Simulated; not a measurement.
AlP:
```
CELL_PARAMETERS angstrom
      0.00000     2.73920     2.73920
      2.73920     0.00000     2.73920
      2.73920     2.73920     0.00000
ATOMIC_POSITIONS crystal
  Al 0.00000 0.00000 0.00000
  P  0.25000 0.25000 0.25000
```

Relaxed with r²SCAN. 

Problem. HSE06 on this cell (PAW) gives a gap of 2.28 eV. What does r²SCAN give?

Solution. 1.93 eV.

Cost on shared cores: the r²SCAN run (SCF on a 9×9×9 mesh, then bands and DOS) about 7 core-seconds (a rough figure), the HSE06 run (SCF on 7×7×7, then a few points) around 40 core-seconds (rough); the tasks are unlike.

Space group F-43m (zinc blende). The r²SCAN relaxation kept the symmetry of its start; phonons on a q-mesh show no instability.

Potentials: the earlier of the program's two PAW sets.

The program is a plane-wave DFT code.
